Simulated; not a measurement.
According to DFT-r²SCAN with PAW potentials, K₃AuO in the anti-perovskite structure (Pm-3m) relaxes to a = 5.224 Å. Au has 12 nearest neighbours from 3.69 Å (cuboctahedral); O has 6 nearest neighbours from 2.61 Å (octahedral). Its formation energy from the elements is -0.81 eV/atom, with no fitted shifts.

It is gapped at this level: 0.72 eV (indirect). The valence maximum lies at Γ and the conduction minimum at X (3 equivalent valleys). HSE06 on the same cell gives 1.45 eV. Gap from r²SCAN with spin–orbit coupling: 0.65 eV. Electrons at the band edge weigh 0.25, 0.52, 0.52 mₑ (principal values).

The bulk modulus is 21.8 GPa. The relaxed-ion elastic constants in GPa are C11 = 48.2, C12 = 8.6, C44 = 9.8. The elastic constants imply a Debye temperature near 199 K. Bader charges are K +0.78, Au -0.85, O -1.49 e.

The workflow started from a Materials Project entry (that database holds measured and hypothetical structures alike); the Crystallography Open Database files this formula in space group No. 221, but the cells were not matched. Whether it is the stable phase at ambient conditions was not checked. Symmetry was held in the r²SCAN relaxation; its stability against distortions is not shown here. The references are the lowest solids computed at this level, not always the standard phases (solids in place of the gases). Scalar-relativistic: spin–orbit coupling is off unless named, which matters more the heavier the elements.

Potentials: the later of the program's two PAW sets.
